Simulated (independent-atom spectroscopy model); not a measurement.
# KAlSb₄: microprobe k-ratios

Material: KAlSb₄, density 4.527 g/cm³ (from a DFT-relaxed cell). Simulated microprobe data: single-scattering Monte Carlo (8000 tracks, Dirac elastic cross sections, Joy-Luo stopping), k-ratios against notional pure-element standards, absorption on the way out, no fluorescence or Coster-Kronig feeding. H to Be give no line.

Beam 10 keV at normal incidence, take-off angle 40°.

```csv
line,mass share (%),k-ratio,k / mass fraction,escaping fraction,mean depth (nm)
K Kα,7.1,0.0856,1.21,0.94,170
Al Kα,4.9,0.0434,0.89,0.66,200
Sb Lα,88.1,0.847,0.96,0.96,160
```

Run: 0.49 s of CPU time on 1 thread of Intel(R) Xeon(R) Processor @ 2.60GHz (shared host), peak memory 0.87 GiB. The time includes the standards where they had not yet been cached.
